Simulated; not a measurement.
AlN (zinc blende, F-43m) at seven volumes, the unnamed program at the HSE06 level (PAW), scaled uniformly. One row is withheld.

| V (Å³/atom) | P (GPa) | gap on the k-mesh (eV) |
|---|---|---|
| 9.464 | 23.88 | 4.64 |
| 9.776 | 14.72 | 4.61 |
| 10.088 | 6.82 | 4.59 |
| 10.399 | -0.03 | 4.56 |
| 10.711 | -5.94 | 4.52 |
| 11.023 | ? | ? |
| 11.335 | -15.50 | 4.46 |

Fit the shown pressures and predict the withheld one.

P = (3/2)B₀(x^(7/2) − x^(5/2))[1 + (3/4)(B′ − 4)(x − 1)] with x = (V₀/V)^(2/3). Least squares on the six rows gives V₀ = 10.398 Å³/atom, B₀ = 212 GPa, B′ = 3.82. At V = 11.023, x = 0.9618 and P = -11.07 GPa. The run itself gave -11.07 GPa.

Do the same for the gap.

A parabola in y = ln(V/V₀) gives E_g = 4.56 + (-1.0)y + (-1)y² eV; at y = 0.0584 that is 4.49 eV. The run gave 4.49 eV.

The HSE06 relaxation kept the symmetry of its start.

Potentials: the later of the program's two PAW sets.
